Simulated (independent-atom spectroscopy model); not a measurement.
Electron backscattering and penetration of Mg₂MnNb₂O₈

Material: Mg₂MnNb₂O₈, density 4.497 g/cm³ (from a DFT-relaxed cell). Monte Carlo simulation with 6000 electron tracks, free-atom Dirac elastic cross sections and the Joy-Luo stopping power; no straggling, secondaries or channelling.

Beam tilt 45° from the normal.

```tsv
beam (keV)	backscatter coefficient	mean exit energy / beam energy	depth holding 99 % of tracks (nm)	median deposition depth (nm)	radius holding 90 % of exits (nm)
2	0.33	0.68	46	13	27
7	0.34	0.70	320	95	200
15	0.35	0.71	1100	330	750
```

Run: 0.74 s of CPU time on 1 thread of Intel(R) Xeon(R) Processor @ 2.60GHz (shared host), peak memory 0.87 GiB.
